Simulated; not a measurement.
Ti5O9 in space group P-1 (No. 2; Pearson symbol aP28), plane-wave PAW PBE, all energies at zero smearing, with the estimated change up to a 700 eV cutoff added, with one set of potentials and settings (totals compare only within such a set). Cell of 28 atoms (10 Ti, 18 O): -35249.869 eV.

```csv
element,reference phase,E (eV/atom)
Ti,"P6/mmm, 3 atoms in the cell",-2499.6739
O,"C2/m, 4 atoms in the cell, spin-polarised",-565.0000
```

Formation energy per atom, worked out: (-35249.869 − 10×(-2499.6739) − 18×(-565.0000))/28 = -2.969 eV/atom (-286 kJ per mol of atoms), at 0 K, without zero-point energy or fitted corrections.

The first step of the workflow began from a Materials Project structure, measured or hypothetical; the Crystallography Open Database files this formula in space group No. 2, but the cells were not matched. Whether it is the stable phase at ambient conditions was not checked. The cell was relaxed with PBE under the symmetry of its start; whether a distortion lowers the energy is not shown. Magnetic state: ferromagnetic, the only order run, not a proven ground state. No Hubbard U is applied. The references are the lowest solids computed at this level, not always the standard phases (solids in place of the gases).

Potentials: the later of the program's two PAW sets.
